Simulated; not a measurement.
Computed with an electronic-structure code, DFT PBE, scalar-relativistic, plane waves, PAW, and for the lanthanide a 4f-in-core norm-conserving potential. Settings: cutoff 690 eV, Γ-centred meshes spaced at most about 0.3 Å⁻¹, and about 0.25 Å⁻¹ or finer for metals (2π included), Gaussian smearing. No spin polarisation.

Temperature and zero-point effects are left out.

Two relaxed structures of SmTaO3:

A.

Space group Pm-3m (No. 221). a = 4.035 Å, b = 4.035 Å, c = 4.035 Å, α = 90.00°, β = 90.00°, γ = 90.00°
```json
{"atom": "Sm", "site": "1a", "symmetry": "m-3m", "x": "0.0000", "y": "0.0000", "z": "0.0000"}
{"atom": "Ta", "site": "1b", "symmetry": "m-3m", "x": "0.5000", "y": "0.5000", "z": "0.5000"}
{"atom": "O", "site": "3c", "symmetry": "4/mm.m", "x": "0.5000", "y": "0.5000", "z": "0.0000"}
```

B.

Space group R3m:H (No. 160). a = 5.521 Å, b = 5.521 Å, c = 7.796 Å, α = 90.00°, β = 90.00°, γ = 120.00°
```
atom  site  symmetry       x       y       z
  Sm    3a        3m  0.3333  0.6667  0.6606
  Ta    3a        3m  0.3333  0.6667  0.2560
   O    9b        .m  0.9958  0.4979  0.0972
```

Problem. Which form is favoured at zero pressure, and by what margin per atom?

Solution. B is lower, by 60 meV/atom. A has the cubic perovskite type, space group Pm-3m (No. 221), 13.1 Å³/atom and no gap on its mesh; B has space group R3m (No. 160), 13.7 Å³/atom and no gap. Counting O atoms around Sm and Ta (those within 1.25 times the shortest such distance or 1.15 times the sum of covalent radii, 1.27 where that leaves under three; a plus sign parts nearer from farther groups), A has Sm 12, Ta 6 and B has Sm 3+6, Ta 6. The lower one is the more open, so pressure narrows the difference. Both come from invented guesses.

These runs have no spin–orbit coupling, which can matter for Ta. A magnetic state wasn't ruled out in cells without spin, among them Pm-3m, R3m. Cells relaxed within their symmetry can be saddle points.

The lanthanide is trivalent by construction, without f bands, f moments or other valences.
